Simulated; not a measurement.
**How far is this Ba4Mg2Cu3 from the hull?**

Computed with DFT PBE, scalar-relativistic, plane waves, PAW. All cells share a 420 eV cutoff and Γ-centred k meshes spaced at most about 0.3 Å⁻¹ (about 0.25 or finer for metals, 2π included). No spin polarisation.

The zero of energy is the elements' standard structures at the same level; no fitted shifts are applied.

These are static total energies at zero pressure.

The competitors are the elements and 14 reference phases of this chemical system (from databases or known types, among them Ba2Mg17, Ba6Mg23, BaCu, BaCu13, BaMg, BaMg2, BaMg3, Mg2Cu), relaxed at the same level; other known phases may be missing.

The candidate was reached from: Hf3Cu4Si2 type (P-62m).

```cif
data_structure
_symmetry_space_group_name_H-M 'P 1'
_symmetry_Int_Tables_number 1
_cell_length_a 9.5643
_cell_length_b 9.5643
_cell_length_c 3.6425
_cell_angle_alpha 90.000
_cell_angle_beta 90.000
_cell_angle_gamma 120.000
_cell_volume 288.56
loop_
_atom_site_label
_atom_site_type_symbol
_atom_site_fract_x
_atom_site_fract_y
_atom_site_fract_z
_atom_site_occupancy
Ba1 Ba 0.33353 0.00000 0.00000 1
Ba2 Ba 0.00000 0.33353 0.00000 1
Ba3 Ba 0.00000 0.00000 0.50000 1
Ba4 Ba 0.66647 0.66647 0.00000 1
Mg1 Mg 0.66667 0.33333 0.00000 1
Mg2 Mg 0.33333 0.66667 0.00000 1
Cu1 Cu 0.00000 0.64602 0.50000 1
Cu2 Cu 0.35398 0.35398 0.50000 1
Cu3 Cu 0.64602 0.00000 0.50000 1
```

Question: Where does it stand against these competitors?

Answer: Not stable. Its formation energy is 0.492 eV/atom. The lowest competing mixture at this composition is this:

| phase | space group | source | share of atoms | ΔE_f (eV/atom) |
| --- | --- | --- | --- | --- |
| BaCu | P6_3/mmc (No. 194) | Materials Project | 0.6667 | -0.084 |
| BaMg2 | P6_3/mmc (No. 194) | COD | 0.3333 | -0.096 |

The mixture lies at -0.088 eV/atom, and the candidate lies 0.58 eV/atom above it. The candidate matches no cell in the subsets of the Crystallography Open Database and the Materials Project at hand. A phase this far over the hull is unlikely to be made.
